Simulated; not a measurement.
Relaxed-ion elastic tensor of V2GeC in space group P6_3/mmc (No. 194; V on 4f, Ge on 2d, C on 2a) in GPa (Voigt order), plane-wave PAW PBEsol; density 6.71 g/cm³, 11.54 Å³ per atom.

```
 317   128   149   0.0   0.0   0.0
 128   317   149   0.0   0.0   0.0
 149   149   313   0.0   0.0   0.0
 0.0   0.0   0.0   163   0.0   0.0
 0.0   0.0   0.0   0.0   163   0.0
 0.0   0.0   0.0   0.0   0.0  94.3
```

Q: Is the crystal mechanically stable?

A: Yes: the smallest eigenvalue of C is 94.3 GPa.

Q: Work out the Voigt, Reuss and Hill averages.

A: K_V = 200, K_R = 200, K_H = 200; G_V = 119, G_R = 108, G_H = 113 GPa.

Q: Give Young's modulus, Poisson's ratio, Pugh's ratio and the universal anisotropy index.

A: E = 9KG/(3K + G) = 286 GPa; ν = 0.26; K/G = 1.76 (near the Pugh limit of 1.75, no verdict); A_U = 5G_V/G_R + K_V/K_R − 6 = 0.48.

Q: Estimate the sound speeds and the Debye temperature.

A: v_l = √((K + 4G/3)/ρ) = 7230 m/s, v_t = √(G/ρ) = 4110 m/s, mean 4570 m/s; Θ = (h/k)(3n/4πV)^(1/3) v_m = 602 K.

Q: Solve the Christoffel equation for the three sound speeds along x, y, z.

A: Eigenvalues of C_ijkl n_j n_l equal ρv². In km/s, slowest first: x 3.75, 4.93, 6.87; y 3.75, 4.93, 6.87; z 4.93, 4.93, 6.83.

Q: How much does each axis shrink under pressure?

A: Linear compressibilities β_i = Σ_j S_ij (j = 1 to 3): x 1.7, y 1.7, z 1.5 per TPa.

The workflow started from a Materials Project entry (that database holds measured and hypothetical structures alike); the Crystallography Open Database copy checked does not list it. Its standing as an ambient phase is unchecked. Symmetry was held in the PBEsol relaxation; of distortions, only those at the zone centre were tested. No spin polarisation was allowed. As this level gives no gap, shear constants depend on the k-mesh and smearing (Fermi–Dirac, 0.1 eV here). On the denser mesh and wider smearing of the elastic run this cell carries a stress of 0.4 GPa.

Potentials: the later of the program's two PAW sets.
